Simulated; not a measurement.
SiNF:
```xyz
6
Lattice="2.9085 0.0000 0.0000 0.0000 5.0144 0.0000 0.0000 0.0000 4.8455" Properties=species:S:1:pos:R:3 pbc="T T T"
Si     0.0000     1.9550     4.7981
N      1.4542     2.4097     3.9822
F      0.0000     0.3622     0.1030
Si     1.4542     3.0593     2.3754
N      0.0000     2.6046     1.5595
F      1.4542     4.6522     2.5258
```

Relaxed with PBE+D3(BJ).

Problem. Which orbitals make up the states near the band edges at the PBE+D3(BJ) level (PAW)?

Solution. Top 1 eV of the valence band: N 2p 85 %, F 2p 9 %. Bottom 1 eV of the conduction band: Si 3p 36 %, Si 3s 20 %, N 2s 20 %, outside the projected shells 16 %. Projections are on Löwdin-orthogonalised atomic valence shells; empty p or d shells of many metals are not among them.

Problem. Tabulate the density of states.

Solution. States/eV per cell of 6 atoms, in 0.25 eV bins, energy from the valence-band maximum.

```
E (eV)  total  F 2p  N 2p  Si 3p
------  -----  ----  ----  -----
-7.85    1.65  0.26  0.73   0.13
-7.60    1.19  0.22  0.51   0.10
-7.35    1.03  0.23  0.41   0.09
-7.10    1.03  0.28  0.39   0.09
-6.85    0.73  0.21  0.27   0.08
-6.60    1.48  0.48  0.52   0.23
-6.35    1.75  0.67  0.56   0.29
-6.10    2.53  1.19  0.66   0.40
-5.85    2.91  1.52  0.69   0.47
-5.60    2.73  1.37  0.75   0.46
-5.35    3.78  2.12  0.94   0.54
-5.10    4.52  2.52  1.24   0.57
-4.85    6.49  3.67  1.80   0.77
-4.60    3.44  1.68  1.17   0.44
-4.35    2.37  1.07  0.89   0.33
-4.10    4.72  3.03  1.11   0.42
-3.85    5.62  3.95  1.12   0.36
-3.60    5.75  4.11  1.14   0.31
-3.35    5.22  3.86  1.02   0.18
-3.10    4.78  3.31  1.22   0.10
-2.85    4.81  2.89  1.67   0.13
-2.60    4.14  2.12  1.80   0.12
-2.35    1.94  0.70  1.10   0.08
-2.10    1.15  0.34  0.69   0.09
-1.85    1.41  0.37  0.89   0.12
-1.60    1.44  0.31  0.98   0.11
-1.35    1.52  0.26  1.11   0.11
-1.10    1.79  0.24  1.39   0.10
-0.85    2.29  0.23  1.90   0.09
-0.60    3.22  0.27  2.79   0.08
-0.35    1.91  0.15  1.66   0.05
-0.10    0.73  0.05  0.64   0.02
0.15     0.00  0.00  0.00   0.00
0.40     0.00  0.00  0.00   0.00
0.65     0.00  0.00  0.00   0.00
0.90     0.00  0.00  0.00   0.00
1.15     0.00  0.00  0.00   0.00
1.40     0.00  0.00  0.00   0.00
1.65     0.00  0.00  0.00   0.00
1.90     0.00  0.00  0.00   0.00
2.15     0.00  0.00  0.00   0.00
2.40     0.00  0.00  0.00   0.00
2.65     0.00  0.00  0.00   0.00
2.90     0.00  0.00  0.00   0.00
3.15     0.00  0.00  0.00   0.00
3.40     0.00  0.00  0.00   0.00
3.65     0.00  0.00  0.00   0.00
3.90     0.00  0.00  0.00   0.00
4.15     0.00  0.00  0.00   0.00
4.40     0.00  0.00  0.00   0.00
4.65     0.00  0.00  0.00   0.00
4.90     0.00  0.00  0.00   0.00
5.15     0.06  0.00  0.00   0.02
5.40     0.41  0.01  0.01   0.14
5.65     0.55  0.02  0.02   0.19
5.90     1.27  0.06  0.03   0.45
6.15     2.00  0.10  0.06   0.76
6.40     3.00  0.16  0.09   1.27
6.65     3.40  0.19  0.13   1.66
6.90     2.58  0.13  0.13   1.34
7.15     2.14  0.09  0.16   1.12
7.40     2.21  0.08  0.19   1.12
7.65     2.30  0.08  0.24   1.11
7.90     2.19  0.07  0.22   1.00
8.15     1.92  0.06  0.18   0.94
8.40     1.73  0.07  0.20   0.76
8.65     2.54  0.09  0.35   1.14
8.90     2.36  0.07  0.28   1.05
9.15     1.52  0.05  0.21   0.58
9.40     2.28  0.08  0.30   0.95
9.65     2.86  0.10  0.37   1.27
9.90     2.77  0.09  0.38   1.09
```

Space group Pmn2_1. The start of the workflow was typed in or built on a structure type; neither database checked (COD, Materials Project) lists it. Its standing as an ambient phase is unchecked. Symmetry was held in the PBE+D3(BJ) relaxation; its stability against distortions is not shown here. The volume moved by -38 % from the start of the relaxation.

Potentials: the earlier of the program's two PAW sets.
